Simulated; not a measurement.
NbC₂ (MoSi2 or CaC2 type, I4/mmm) at seven volumes, PBEsol in a plane-wave PAW code, shape and atoms relaxed at each. One row is withheld.

| V (Å³/atom) | P (GPa) |
|---|---|
| 8.860 | 29.32 |
| 9.152 | 17.87 |
| 9.444 | ? |
| 9.736 | 0.00 |
| 10.029 | -6.82 |
| 10.321 | -12.46 |
| 10.613 | -17.17 |

Question: Fit the shown pressures and predict the withheld one.

Answer: P = (3/2)B₀(x^(7/2) − x^(5/2))[1 + (3/4)(B′ − 4)(x − 1)] with x = (V₀/V)^(2/3). Least squares on the six rows gives V₀ = 9.737 Å³/atom, B₀ = 247 GPa, B′ = 4.92. At V = 9.444, x = 1.0206 and P = 8.14 GPa. The run itself gave 8.15 GPa.

The start of the workflow was typed in or built on a structure type; neither database checked (COD, Materials Project) lists it. Whether it is the stable phase at ambient conditions was not checked. The PBEsol relaxation kept the symmetry of its start; of distortions, only those at the zone centre were tested. No spin polarisation was allowed. The volume moved by -30 % from the start of the relaxation. Its formation energy is positive at this level, so the cell may be metastable or incomplete.

Potentials: the earlier of the program's two PAW sets. The files were generated under PBE; for other functionals the program regenerates the frozen cores, and for LDA and PBEsol the local potential too.
